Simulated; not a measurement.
A generated cell, not matched to a known phase here, of K2H6Pt: Fm-3m (No. 225), cF36; a = b = c = 8.114 Å, α = β = γ = 90.00°; K 8c (0.250, 0.250, 0.250); H 24e (0.000, 0.000, 0.202); Pt 4a (0.000, 0.000, 0.000). All values below come from r2SCAN (plane waves to 500 eV, PAW, scalar-relativistic). Element references, the lowest calculated here: K (C2/m, a slightly distorted body-centred cubic cell), Pt (Fm-3m), H (Pa-3, a generated molecular cell); gases are represented by their molecular solids.

Question: Estimate the formation energy of this Fm-3m form of K2H6Pt from the elements that r2SCAN returns for this input.

Answer: -0.48 eV/atom.

A lower structure of this composition may exist.

Static energies, no anion corrections, no zero-point energy. Values are rounded to 0.01 eV/atom. Not shown to be the ambient phase of their composition (a lower form may be missing, and a cell relaxed within its start's symmetry can be a saddle point): K2H6Pt (Fm-3m). Spin-orbit coupling is missing from these energies, which matters for elements this heavy. The compounds carry no spin polarisation.
